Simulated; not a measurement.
CuI (space group P4/nmm)

Space group P4/nmm, origin choice 1 (No. 129); a = b = 4.0552 Å, c = 6.3502 Å, α = β = γ = 90.00°

```
atom  site  symmetry       x       y       z
----  ----  --------  ------  ------  ------
Cu      2a      -4m2  0.0000  0.0000  0.0000
I       2c       4mm  0.5000  0.0000  0.2665
```

The relaxed cell is deformed in two ways at once: its volume V is scaled, and at that volume it is stretched along z (the c axis of the conventional cell) so that c/a changes. Fractional atomic positions are held.

Method: r2SCAN+rVV10 (plane waves to 500 eV, PAW, scalar-relativistic). k mesh 8×8×5 (Γ-centred), Fermi-Dirac smearing 0.05 eV. Compression counts positive. As the atoms are clamped, bonds stretch with the cell, which overstates energies and stresses. CuI is run without spin polarisation. CuI was relaxed with its symmetry unable to fall. Spin-orbit coupling is left out, though I is heavy. This structure of CuI comes from the Materials Project and wasn't matched to a measured cell, so whether it has been observed is unchecked; the measured ambient cells at hand have space group No. 156 or 216.

Changes of σzz (GPa) from the point V/V₀ = 1.000, (c/a)/(c/a)₀ = 1.000 when one coordinate moves alone (two changes are said to add if the coupling is within 5 % of the smaller one, nearly so within 20 %):

| point | change |
|---|---|
| V/V₀ = 1.000, (c/a)/(c/a)₀ = 0.880 | 1.695 |
| V/V₀ = 1.000, (c/a)/(c/a)₀ = 0.920 | 1.233 |
| V/V₀ = 1.000, (c/a)/(c/a)₀ = 0.960 | 0.666 |
| V/V₀ = 0.960, (c/a)/(c/a)₀ = 1.000 | 2.375 |
| V/V₀ = 0.973, (c/a)/(c/a)₀ = 1.000 | 1.520 |
| V/V₀ = 0.987, (c/a)/(c/a)₀ = 1.000 | 0.730 |
| V/V₀ = 1.013, (c/a)/(c/a)₀ = 1.000 | -0.674 |
| V/V₀ = 1.027, (c/a)/(c/a)₀ = 1.000 | -1.298 |
| V/V₀ = 1.040, (c/a)/(c/a)₀ = 1.000 | -1.873 |
| V/V₀ = 1.000, (c/a)/(c/a)₀ = 1.040 | -0.755 |
| V/V₀ = 1.000, (c/a)/(c/a)₀ = 1.080 | -1.576 |
| V/V₀ = 1.000, (c/a)/(c/a)₀ = 1.120 | -2.466 |

**Question.** What is the change at V/V₀ = 0.987, (c/a)/(c/a)₀ = 0.960, where both move, and how far is it from the sum?

**Answer.** The sum of the single changes is 0.730 + (0.666) = 1.396; the calculation gives 1.400, so they add (within 5 % of the smaller single change).

**Question.** Do the two effects add at V/V₀ = 1.040, (c/a)/(c/a)₀ = 1.080? Give the computed change.

**Answer.** The sum of the single changes is -1.873 + (-1.576) = -3.449; the calculation gives -3.372, so they add (within 5 % of the smaller single change).

**Question.** What is the change at V/V₀ = 1.027, (c/a)/(c/a)₀ = 1.120, where both move, and how far is it from the sum?

**Answer.** The sum of the single changes is -1.298 + (-2.466) = -3.764; the calculation gives -3.675, so the coupling contributes 0.089 (under 20 % of the smaller single change, nearly additive).

(A scan under strain: stresses follow from slopes of the energy per volume, elastic moduli from its curvatures.)
